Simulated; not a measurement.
TiPbO₃:
```xyz
5
Lattice="3.9351 0.0000 0.0000 0.0000 3.9351 0.0000 0.0000 0.0000 3.9351" Properties=species:S:1:pos:R:3 pbc="T T T"
Pb     0.0000     0.0000     0.0000
Ti     1.9675     1.9675     1.9675
O      0.0000     1.9675     1.9675
O      1.9675     1.9675     0.0000
O      1.9675     0.0000     1.9675
```

Relaxed with r²SCAN.

Map the valence electron density (e/Å³), cut off at 3 on the plane through (0.000, 0.000, 0.000) spanned by u = [1, 0, 0] and v = [0, 1, 1] in lattice vectors, from r²SCAN (plane waves, PAW).

x is the fraction of u, y of v (the angle between them is 90°; rows are the nearest grid lines); atoms in the plane: Pb at (0.00, 0.00), Ti at (0.50, 0.50), O at (0.00, 0.50).
```
|@@@@+:         :+@@@@|
|@@@@=.         .=@@@@|
|@@@#-.         .-#@@@|
|+=-:.           .:-=+|
|:...             ...:|
|                     |
|                     |
|                     |
|::..    .:-:.    ..::|
|*+-:.  :+@@@+:  .:-+*|
|@@#-:..+@@@@@+..:-#@@|
|@@@*:.-@@@@@@@-.:*@@@|
|@@@*:.-@@@@@@@-.:*@@@|
|@@#-:..+@@@@@+..:-#@@|
|*+-:.  :+@@@+:  .:-+*|
|::..    .:-:.    ..::|
|                     |
|                     |
|                     |
|:...             ...:|
|+=-:.           .:-=+|
|@@@#-.         .-#@@@|
|@@@@=.         .=@@@@|
|@@@@+:         :+@@@@|
```
Scale: ten equal steps from 0.043 (start of ' ') to 3.00 (end of '@'), in the order ' .:-=+*#%@'; x runs from 0.000 to 1.00, y from 0.000 (bottom) to 1.00 (top).

The density is the valence pseudo-density with augmentation charge, so density and ELF within about 1 Å of a nucleus are not all-electron values.

Space group Pm-3m (cubic perovskite). This is a known high-temperature phase of the composition, computed here at zero pressure and temperature. The r²SCAN relaxation kept the symmetry of its start. At this level the phase is dynamically unstable (imaginary phonons). The run is not spin-polarised. Scalar-relativistic: spin–orbit coupling is off unless named, which matters more the heavier the elements.

Potentials: the later of the program's two PAW sets.
